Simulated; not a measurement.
Crystals of one structure type (fluorite or antifluorite type) and one family of elements, relaxed and computed with LDA (plane waves, PAW).

```json
[
 {"crystal": "Al2Cu", "V (Å³/atom)": "15.19", "B₀ by P(V) fit (GPa)": "?"},
 {"crystal": "Al2Au", "V (Å³/atom)": "17.61", "B₀ by P(V) fit (GPa)": "121"},
 {"crystal": "Ga2Au", "V (Å³/atom)": "18.21", "B₀ by P(V) fit (GPa)": "95.7"},
 {"crystal": "In2Au", "V (Å³/atom)": "22.51", "B₀ by P(V) fit (GPa)": "78.6"}
]
```

Task: Fit a straight line to ln B₀ against ln V and predict the withheld value.

Result: Least squares on the 3 shown rows: ln B₀ = -1.46 × ln V + (8.898), with a scatter of 8 %. For Al2Cu this gives 138. The run itself gave 111, further off than the scatter. But the line rests on only three points and is extrapolated here to a smaller volume than any of them, so the miss doesn't show that Al2Cu is a special case.

Not the usual ambient phase: Al2Cu, fluorite or antifluorite type. Standing as an ambient phase not checked: Ga2Au, fluorite or antifluorite type; In2Au, fluorite or antifluorite type. All cells were relaxed under the symmetry of their starts (and spin orders); stability against distortions was not tested throughout. Rows with no word on spin ran without spin polarisation. Scalar-relativistic: spin–orbit coupling is off unless named, which matters more the heavier the elements.

Potentials: the later of the program's two PAW sets.
